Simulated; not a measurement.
Relaxed SrHfO3 (cubic perovskite):

```
SrHfO3
1.0
    8.13648     0.00000     0.00000
    4.06824     4.06824     0.00000
    0.00000     0.00000     4.06824
Sr Hf O
2 2 6
Cartesian
 10.17060   2.03412   2.03412
  6.10236   2.03412   2.03412
  0.00000   0.00000   0.00000
  4.06824   0.00000   0.00000
  8.13648   2.03412   0.00000
  4.06824   2.03412   0.00000
  2.03412   0.00000   0.00000
  6.10236   0.00000   0.00000
  0.00000   0.00000   2.03412
  4.06824   0.00000   2.03412
```

The atoms are displaced by Q × the pattern below (from a DFPT mode at M = (0.5, 0.5, 0.0), largest move 1; Q in Å), at fixed cell. (q is in reciprocal vectors of the primitive cell; the cell shown is doubled to hold the pattern.)

| atom | x | y | z |
|---|---|---|---|
| O5 | 0.000 | -1.000 | 0.000 |
| O6 | 0.000 | 1.000 | 0.000 |
| O7 | 1.000 | 0.000 | 0.000 |
| O8 | -1.000 | 0.000 | 0.000 |

Atoms not listed stay in place.

All values below come from LDA (plane waves to 420 eV, PAW, scalar-relativistic). k mesh 8×8×8 (Γ-centred), Fermi-Dirac smearing 0.05 eV. The energy includes the smearing's −TS. Compression counts positive. Spin-orbit coupling is left out, though Hf is heavy. SrHfO3 is run without spin polarisation. SrHfO3 was relaxed with its symmetry unable to fall. ΔE is measured from the undisplaced structure.

Task: What ΔE (eV/cell) and P (GPa) does the calculation give at Q (Å) = -0.120, -0.090, -0.030, 0.030, 0.060, 0.120, 0.150, 0.180?

Result: 
```json
[
 {"Q (Å)": "-0.120", "ΔE (eV/cell)": "0.820", "P (GPa)": "3.6"},
 {"Q (Å)": "-0.090", "ΔE (eV/cell)": "0.453", "P (GPa)": "2.0"},
 {"Q (Å)": "-0.030", "ΔE (eV/cell)": "0.049", "P (GPa)": "0.2"},
 {"Q (Å)": "0.030", "ΔE (eV/cell)": "0.049", "P (GPa)": "0.2"},
 {"Q (Å)": "0.060", "ΔE (eV/cell)": "0.198", "P (GPa)": "0.9"},
 {"Q (Å)": "0.120", "ΔE (eV/cell)": "0.820", "P (GPa)": "3.6"},
 {"Q (Å)": "0.150", "ΔE (eV/cell)": "1.313", "P (GPa)": "5.7"},
 {"Q (Å)": "0.180", "ΔE (eV/cell)": "1.945", "P (GPa)": "8.3"}
]
```

(A displaced cell: forces are minus the slopes of the energy, force constants its curvatures, and phonons follow from these.)
